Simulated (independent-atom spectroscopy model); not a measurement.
# Electron backscattering and penetration of Na₃TiF₈

Material: Na₃TiF₈, density 2.831 g/cm³ (from a DFT-relaxed cell). Monte Carlo simulation with 6000 electron tracks, free-atom Dirac elastic cross sections and the Joy-Luo stopping power; no straggling, secondaries or channelling.

Beam tilt 60° from the normal.

| beam (keV) | backscatter coefficient | mean exit energy / beam energy | depth holding 99 % of tracks (nm) | median deposition depth (nm) | radius holding 90 % of exits (nm) |
| --- | --- | --- | --- | --- | --- |
| 15 | 0.34 | 0.69 | 1700 | 480 | 1300 |
| 20 | 0.35 | 0.69 | 2800 | 780 | 2200 |
| 30 | 0.34 | 0.70 | 5700 | 1600 | 4400 |

Run: 1.4 s of CPU time on 1 thread of Intel(R) Xeon(R) Processor @ 2.60GHz (shared host), peak memory 0.87 GiB.
